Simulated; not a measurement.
A run. Input:

Input:
```yaml
crystal:
  lattice:
    - [3.255, 0.0, 0.0]
    - [0.0, 3.255, 0.0]
    - [0.0, 0.0, 3.255]
  atoms:
    - { symbol: Rh, position: [0.0, 0.0, 0.0] }
    - { symbol: Zr, position: [0.5, 0.5, 0.5] }
kpoints:
  mp_grid: { grid: [10, 10, 10] }
basis: { xc_grid: 2 }
hamiltonian:
  xc: pbesol
  pseudopotentials: { kind: paw }
scf:
  occupations: { method: gaussian, width: 0.1 }
relax:
  f_tol: 0.02
  max_steps: 150
  cell: {}
output: { eigenvalues: true }
```

Output (shortened):

```
Pseudopotential: Rh, paw, valence charge 17
Pseudopotential: Zr, paw, valence charge 12
Functional definition: PBEsol
Crystal: 2 atoms, lattice volume = 34.487 Å³
Basis set: ecut = 420 eV, 691 PW (Γ), exchange–correlation on 48×48×48 points (8 copies of the dense FFT grid, shifted against one another)
Bands: 19, of which v1, the nominal top of the filled ones, is band 15 counted from 1 (14 counted from 0)
Symmetry: 48 space group operations
Space group: Pm-3m (ITA 221), of the structure as read, at distance tolerance 3.3e-5 Å
k-points: 56 of 1000
SCF iter   1: F=—  HF=-10468.892694 eV  |F-HF|=—  |Δ(HF+E_count)|=         —  Δρ=7.91e-3  dr2=2.57e-2  ethr=1.77e-3  ⟨swp⟩=4.2  Hψ=4235  notcnv=0
preconditioner: auto → none
SCF iter   2: F=—  HF=-10468.890793 eV  |F-HF|=—  |Δ(HF+E_count)|=   1.90e-3  Δρ=4.33e-3  dr2=8.44e-3  ethr=8.85e-5  ⟨swp⟩=1.0  Hψ=1512  notcnv=0
SCF iter   3: F=—  HF=-10468.889633 eV  |F-HF|=—  |Δ(HF+E_count)|=   1.16e-3  Δρ=4.34e-4  dr2=7.92e-5  ethr=2.91e-5  ⟨swp⟩=1.6  Hψ=1150  notcnv=0
SCF iter   4: F=—  HF=-10468.889631 eV  |F-HF|=—  |Δ(HF+E_count)|=   1.63e-6  Δρ=7.58e-5  dr2=1.24e-6  ethr=2.73e-7  ⟨swp⟩=2.1  Hψ=1414  notcnv=0
iter 5 did not close the SCF: its close was put off for the readings that it lacked (scf_convergence_deferred on its scf_iter line)
SCF iter   5: F=-10468.889631 eV  HF=-10468.889631 eV  |F-HF|=9.09e-10  |Δ(HF+E_count)|=   1.62e-7  Δρ=8.43e-6  dr2=6.29e-9  ethr=4.27e-9  ⟨swp⟩=2.5  Hψ=1838  notcnv=0
SCF iter   6: F=-10468.889631 eV  HF=-10468.889631 eV  |F-HF|=3.49e-10  |Δ(HF+E_count)|=  9.82e-11  Δρ=1.06e-6  dr2=4.07e-10  ethr=2.17e-11  ⟨swp⟩=2.7  Hψ=3755  notcnv=0
SCF 1 converged in 6 iterations: F = -10468.889631 eV  dr2 = 4.07e-10
relax step   1: F+E_penalty+E_count = -10468.88963146 eV  Δ(F+E_penalty+E_count) = +0.000e0 eV  max|allowed force component| = 0.0 eV/Å  Δτ_max = 0.0000 Å  P = -0.404 GPa  Ω = 34.487 Å³  (6 SCF iters, dr2 threshold 1.00e-7 eV, accepted)
Crystal: 2 atoms, lattice volume = 34.237 Å³
iter 1 solved again at ethr=9.97e-6 eV; its pass at ethr=3.10e-3 eV (dr2=2.89e-3 eV) is discarded
SCF iter   1: F=—  HF=-10468.889677 eV  |F-HF|=—  |Δ(HF+E_count)|=         —  Δρ=2.17e-3  dr2=2.92e-3  ethr=9.97e-6  ⟨swp⟩=1.0  Hψ=4554  notcnv=0
preconditioner: auto → none
SCF iter   2: F=—  HF=-10468.889364 eV  |F-HF|=—  |Δ(HF+E_count)|=   3.14e-4  Δρ=6.96e-4  dr2=3.49e-4  ethr=9.97e-6  ⟨swp⟩=1.0  Hψ=1064  notcnv=0
SCF iter   3: F=—  HF=-10468.889313 eV  |F-HF|=—  |Δ(HF+E_count)|=   5.09e-5  Δρ=1.76e-4  dr2=1.52e-5  ethr=1.20e-6  ⟨swp⟩=1.3  Hψ=1100  notcnv=0
SCF iter   4: F=—  HF=-10468.889311 eV  |F-HF|=—  |Δ(HF+E_count)|=   2.10e-6  Δρ=3.57e-5  dr2=1.70e-7  ethr=5.23e-8  ⟨swp⟩=1.4  Hψ=1122  notcnv=0
iter 5 did not close the SCF: its close was put off for the readings that it lacked (scf_convergence_deferred on its scf_iter line)
SCF iter   5: F=-10468.889311 eV  HF=-10468.889311 eV  |F-HF|=1.46e-10  |Δ(HF+E_count)|=   1.84e-8  Δρ=2.79e-6  dr2=1.26e-9  ethr=5.86e-10  ⟨swp⟩=2.5  Hψ=1647  notcnv=0
SCF iter   6: F=-10468.889311 eV  HF=-10468.889311 eV  |F-HF|=3.64e-12  |Δ(HF+E_count)|=  1.82e-10  Δρ=4.02e-7  dr2=1.95e-11  ethr=4.35e-12  ⟨swp⟩=1.2  Hψ=3201  notcnv=0
SCF 2 converged in 6 iterations: F = -10468.889311 eV  dr2 = 1.95e-11
relax step   2: F+E_penalty+E_count = -10468.88931059 eV  Δ(F+E_penalty+E_count) = +3.209e-4 eV  max|allowed force component| = 0.0 eV/Å  Δτ_max = 0.0000 Å  P = +0.924 GPa  Ω = 34.237 Å³  energy of the carried Pulay correction = +7.765e-5 eV  (6 SCF iters, …
Crystal: 2 atoms, lattice volume = 34.410 Å³
iter 1 solved again at ethr=4.68e-6 eV; its pass at ethr=3.10e-3 eV (dr2=1.36e-3 eV) is discarded
SCF iter   1: F=—  HF=-10468.889930 eV  |F-HF|=—  |Δ(HF+E_count)|=         —  Δρ=1.51e-3  dr2=1.42e-3  ethr=4.68e-6  ⟨swp⟩=1.0  Hψ=4490  notcnv=0
preconditioner: auto → none
SCF iter   2: F=—  HF=-10468.889777 eV  |F-HF|=—  |Δ(HF+E_count)|=   1.53e-4  Δρ=4.77e-4  dr2=1.65e-4  ethr=4.68e-6  ⟨swp⟩=1.0  Hψ=1064  notcnv=0
SCF iter   3: F=—  HF=-10468.889752 eV  |F-HF|=—  |Δ(HF+E_count)|=   2.49e-5  Δρ=1.20e-4  dr2=6.99e-6  ethr=5.70e-7  ⟨swp⟩=1.3  Hψ=1106  notcnv=0
SCF iter   4: F=—  HF=-10468.889752 eV  |F-HF|=—  |Δ(HF+E_count)|=   2.55e-8  Δρ=2.48e-5  dr2=7.98e-8  ethr=2.41e-8  ⟨swp⟩=1.4  Hψ=1130  notcnv=0
SCF iter   5: F=—  HF=-10468.889753 eV  |F-HF|=—  |Δ(HF+E_count)|=   4.56e-7  Δρ=1.92e-6  dr2=7.36e-10  ethr=2.75e-10  ⟨swp⟩=2.4  Hψ=1534  notcnv=0
SCF iter   6: F=-10468.889753 eV  HF=-10468.889753 eV  |F-HF|=1.82e-12  |Δ(HF+E_count)|=  1.26e-10  Δρ=2.61e-7  dr2=4.81e-12  ethr=1.00e-12  ⟨swp⟩=6.0  Hψ=4963  notcnv=0
SCF 3 converged in 6 iterations: F = -10468.889753 eV  dr2 = 4.81e-12
relax step   3: F+E_penalty+E_count = -10468.88975265 eV  Δ(F+E_penalty+E_count) = -1.212e-4 eV  max|allowed force component| = 0.0 eV/Å  Δτ_max = 0.0000 Å  P = -0.003 GPa  Ω = 34.410 Å³  energy of the carried Pulay correction = +2.370e-5 eV  (6 SCF iters, accepted)
Crystal: 2 atoms, lattice volume = 34.410 Å³
iter 1 solved again at ethr=8.41e-9 eV; its pass at ethr=3.10e-3 eV (dr2=2.44e-6 eV) is discarded
SCF iter   1: F=—  HF=-10468.889727 eV  |F-HF|=—  |Δ(HF+E_count)|=         —  Δρ=3.33e-6  dr2=6.53e-10  ethr=8.41e-9  ⟨swp⟩=3.5  Hψ=7676  notcnv=0
preconditioner: auto → none
SCF iter   2: F=—  HF=-10468.889728 eV  |F-HF|=—  |Δ(HF+E_count)|=   6.00e-7  Δρ=1.59e-6  dr2=1.23e-10  ethr=2.25e-12  ⟨swp⟩=2.9  Hψ=2118  notcnv=0
iter 3 did not close the SCF: its close was put off for the readings that it lacked (scf_convergence_deferred on its scf_iter line)
SCF iter   3: F=-10468.889728 eV  HF=-10468.889728 eV  |F-HF|=2.36e-11  |Δ(HF+E_count)|=  1.13e-10  Δρ=6.15e-7  dr2=1.32e-11  ethr=1.00e-12  ⟨swp⟩=1.0  Hψ=1064  notcnv=0
iter 4 did not close the SCF: its close was put off for the readings that it lacked (scf_convergence_deferred on its scf_iter line)
SCF iter   4: F=-10468.889728 eV  HF=-10468.889728 eV  |F-HF|=0.00e0  |Δ(HF+E_count)|=  2.55e-11  Δρ=4.70e-8  dr2=5.90e-13  ethr=1.00e-12  ⟨swp⟩=1.0  Hψ=1064  notcnv=0
iter 5 did not close the SCF: its close was put off for the readings that it lacked (scf_convergence_deferred on its scf_iter line)
SCF iter   5: F=-10468.889728 eV  HF=-10468.889728 eV  |F-HF|=3.64e-12  |Δ(HF+E_count)|=    0.00e0  Δρ=1.87e-8  dr2=1.18e-13  ethr=1.00e-12  ⟨swp⟩=1.0  Hψ=1064  notcnv=0
iter 6 did not close the SCF: its close was put off for the readings that it lacked (scf_convergence_deferred on its scf_iter line)
SCF iter   6: F=-10468.889728 eV  HF=-10468.889728 eV  |F-HF|=1.82e-12  |Δ(HF+E_count)|=  1.82e-12  Δρ=4.16e-9  dr2=6.25e-15  ethr=1.00e-12  ⟨swp⟩=1.0  Hψ=1064  notcnv=0
SCF iter   7: F=-10468.889728 eV  HF=-10468.889728 eV  |F-HF|=0.00e0  |Δ(HF+E_count)|=  1.82e-12  Δρ=6.77e-10  dr2=1.62e-16  ethr=1.00e-12  ⟨swp⟩=2.0  Hψ=3116  notcnv=0
SCF 4 converged in 7 iterations: F = -10468.889728 eV  dr2 = 1.62e-16
relax step   4: F+E_penalty+E_count = -10468.88972774 eV  Δ(F+E_penalty+E_count) = +2.491e-5 eV  max|allowed force component| = 0.0 eV/Å  Δτ_max = 0.0000 Å  P = -0.004 GPa  Ω = 34.410 Å³  stress off target by 3.51e-3 GPa  SCF on the basis re-selected at this …
basis re-selected at this cell: Δ(F+E_penalty+E_count) = +2.491e-5 eV, ΔP =  0.000 GPa vs the last step
the relaxation is at rest under the 48 symmetry operations that the run kept from its start: a minimum is not shown …
SCF converged after 7 iterations
Stability not checked: this state was not tested for a lower state beside it, because too few of the mixer's solves of this state at the end of the SCF gave a …
Free energy (F): -10468.889728 eV
Harris-Foulkes:  -10468.889728 eV  (|F-HF|=0.00e0)
Internal energy: -10468.883864 eV  (E = F + TS)
E sigma→0 (E₀):  -10468.886796 eV
Entropy (-TS):   -0.005863 eV (-2.932 meV/atom)
Fermi energy:    18.826706 eV
--- Per-component energies (eV) ---
  E_band       = -193.627112
  E_kinetic    = 909.214377
  E_local      = -2416.274885  (includes V_loc(G=0)·N_el)
  E_nonlocal   = 438.876984
  E_hartree    = 849.512224
  E_xc         = -382.329145
  E_vxc        = -469.949826  (∫ρ·V_xc dr)
  E_paw        = -6424.596775  (= ΣΔE_a)
  E_vpaw       = -354.519044  (= ΣTr[D̂ρ^β])
  E_aug_tail   = 0.000833  (compensation charges beyond the density's cutoff)
  E_ewald      = -3443.729399
  E_core_change = 0.441920  (= ΣΔE_core)
  E_smearing   = -0.005863  (= −TS)
  E_closure    = 0.000000  (closes the sum)
  Σ components = -10468.889728   (vs F -10468.889728, Δ=0.00e0)
  [band-id]    e_kinetic+e_local+e_nonlocal+2·e_hartree+e_vxc+e_vpaw+e_augmentation_tail = -193.627112   (vs E_band -193.627112, Δ=-1.83e-7)
--- Forces (eV/Å), atoms counted from 1 ---
  atom   1  Rh     0.00000000     0.00000000     0.00000000
  atom   2  Zr     0.00000000     0.00000000     0.00000000
  max |Σ_I F_I| component: 0.0 eV/Å
--- Stress (GPa, compression-positive) ---
       -0.003511       0.000000       0.000000
        0.000000      -0.003511       0.000000
        0.000000       0.000000      -0.003511
  P = ⅓ Tr σ = -0.0035 GPa (-0.035 kbar)
--- Band table (eV; the first three rows and the last of 56) ---
  k-point 0: bands = ["-59.8394", "-30.3366", "-27.7592", "-27.7592", "-27.7592", "-8.1893", "-8.1893", "-8.1893", "11.6634", "13.5867", "13.5867", "16.3451", "16.3451", "16.3451", "19.8725", "19.8725", "23.1011", "23.1011", "23.1011"]
  k-point 1: bands = ["-59.8391", "-30.3348", "-27.7615", "-27.7586", "-27.7586", "-8.2399", "-8.1871", "-8.1871", "11.8693", "13.6777", "13.7382", "16.3273", "16.3273", "16.3908", "19.6779", "19.9465", "22.4869", "22.4869", "22.9951"]
  k-point 2: bands = ["-59.8384", "-30.3301", "-27.7675", "-27.7572", "-27.7572", "-8.3702", "-8.1815", "-8.1815", "12.4525", "13.9416", "14.1428", "16.2891", "16.2891", "16.5162", "19.1523", "20.0890", "21.4019", "21.4019", "22.7156"]
  k-point 55: bands = ["-59.8308", "-30.2150", "-27.8014", "-27.8014", "-27.8014", "-8.5813", "-8.5813", "-8.5813", "15.4206", "15.4206", "15.4206", "16.4819", "16.4819", "16.4819", "17.7882", "17.7882", "23.7064", "23.7064", "24.4039"]
--- Relaxed structure (3 steps of the walk, 2 accepted, 1 SCFs on fresh bases) ---
  F+E_penalty+E_count = -10468.88972774 eV   max|allowed force component| = 0.0 eV/Å   (the final SCF, on the basis selected at the relaxed cell)
  cell:  # Å, volume = 34.4104 Å³
    - [3.2525929473701383, 0.0, 0.0]
    - [0.0, 3.2525929473701383, 0.0]
    - [0.0, 0.0, 3.2525929473701383]
  atoms:
    - { symbol: Rh, position: [7.31511930420656e-99, -2.8027763063332394e-48, -3.363331567599888e-48] }
    - { symbol: Zr, position: [0.5, 0.5, 0.5] }
```

Cost: around 11 core-seconds (rough) on shared cores.

The workflow started from an entry of the Crystallography Open Database (COD), which files this formula under 2 space groups. Its standing as an ambient phase is unchecked. Symmetry was held in the PBEsol relaxation; its stability against distortions is not shown here. The run is not spin-polarised. Scalar-relativistic: spin–orbit coupling is off unless named, which matters more the heavier the elements.

Potentials: the later of the program's two PAW sets.

The program is a plane-wave DFT code.
